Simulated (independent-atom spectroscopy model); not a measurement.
Calculated thin-foil intensities (RBEB ionisation, xraylib yields and rates) for an ideal detector. Only a fixed set of main lines is modelled (Kα, Kβ; from Sc Lℓ, Lη, Lα, Lβ1-4,6,15, Lγ1-3; from Gd Mα and Mβ, which are rough), and Siegbahn partners within 80 eV are merged at their weighted mean. Lines under 0.5 % are left out. Conditions: 60 keV beam, spectrum up to 40 keV.

Task: Which composition gives this spectrum?

```
energy (keV)  relative intensity
       0.556                 3.7
       0.568                 1.1
       0.637                27.9
       0.648                 8.6
       0.677               100.0
       0.720                 1.7
       1.482                 1.7
       1.542                0.64
       1.694                42.2
       1.752                18.1
       1.823                 2.5
       5.895                34.7
       6.490                 4.6
      13.375                16.7
      14.958                 2.6
```

In this model the signal per atom, relative to the largest, is 0.822 for the peak at 5.895, 0.592 for the peak at 0.677, 1.00 for the peak at 1.694.

A. RbMnF₄
B. Rb₂MnF₅
C. Rb₂MnF₄
D. Rb₂MnF₆

Result: A. Assignments: 0.556 Mn Lℓ, 0.568 Mn Lη, 0.637 Mn Lα1,2, 0.648 Mn Lβ1, 0.677 F Kα1,2, 0.720 Mn Lβ3,4, 1.482 Rb Lℓ, 1.542 Rb Lη, 1.694 Rb Lα1,2, 1.752 Rb Lβ1, 1.823 Rb Lβ3,4, 5.895 Mn Kα1,2, 6.490 Mn Kβ1,3, 13.375 Rb Kα1,2, 14.958 Rb Kβ1,3. Intensity over signal per atom gives Mn 34.7/0.822 ≈ 42, F 100.0/0.592 ≈ 170, Rb 42.2/1.00 ≈ 42, in the ratio 1 : 4 : 1.
